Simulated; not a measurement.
CaO has the cubic space group F-43m (No. 216), the zinc blende structure, Pearson symbol cF8. Conventional cell: a = 5.2435 Å, b = 5.2435 Å, c = 5.2435 Å, α = 90.00°, β = 90.00°, γ = 90.00°. Ca on 4a is coordinated by 4 O at 2.270 Å (tetrahedral). O on 4c is surrounded by 4 Ca at 2.270 Å (tetrahedral). (Neighbours: up to the widest gap in distance over summed covalent radii, below 1.35, at either atom; cation-cation and far metal-metal contacts left out.)

Which lines does a powder of this crystal give with Cu Kα radiation (λ = 1.54184 Å)?

Simulated powder pattern, Cu Kα, λ = 1.54184 Å (kinematic, ideal powder, no thermal factors, no anomalous dispersion; the 30 strongest lines at most, above 1 %, up to 2θ = 90°):

| 2θ (°) | d (Å) | I/Imax (%) | hkl |
|---|---|---|---|
| 29.51 | 3.027 | 100 | (111) |
| 34.20 | 2.622 | 15 | (200) |
| 49.15 | 1.854 | 51 | (220) |
| 58.37 | 1.581 | 35 | (311) |
| 61.24 | 1.514 | 3.9 | (222) |
| 72.04 | 1.311 | 6.7 | (400) |
| 79.71 | 1.203 | 12 | (331) |
| 82.22 | 1.172 | 5.1 | (420) |

Relaxed structure: PBE, not spin-polarised, no dispersion term. These elements were put into this structure type; it need not be a real phase. Worked out with spglib and pymatgen to 0.01 Å.
